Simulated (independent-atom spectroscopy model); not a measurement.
Model calculation of the angle-resolved photoelectron peak ratio of a uniform film on a substrate, with effective attenuation lengths from TPP-2M inelastic mean free paths (nominal band gaps) corrected for elastic scattering by the single-scattering albedo, Dirac-Hartree-Slater cross sections, magic-angle geometry in the dipole approximation. Angles are from the surface normal. Film SnO₂ (6.32 g/cm³) on GaN (6.15 g/cm³), photon energy 1486.7 eV, peaks Sn 3d5/2 (film) and Ga 2p3/2 (substrate).

Attenuation lengths: 1.53 nm for the film peak in the film, 0.714 nm for the substrate peak in the film and 0.707 nm in the substrate.

Task: The model is R = R∞·[1 − exp(−d/(L_f cos θ))]/exp(−d/(L_s cos θ)), with L_f and L_s the lengths of the film and substrate peaks in the film, and R∞ = 0.8447 the ratio of the two bulk signals. How thick is the film?

| emission angle (°) | film/substrate ratio |
| --- | --- |
| 0 | 1.41 |
| 10 | 1.46 |
| 20 | 1.61 |
| 30 | 1.91 |
| 40 | 2.53 |
| 45 | 3.07 |
| 50 | 3.91 |
| 55 | 5.34 |

Result: d = 0.93 nm. At normal emission 1 − exp(−d/L_f) = 0.455 and exp(−d/L_s) = 0.272, which gives R ≈ 1.41.
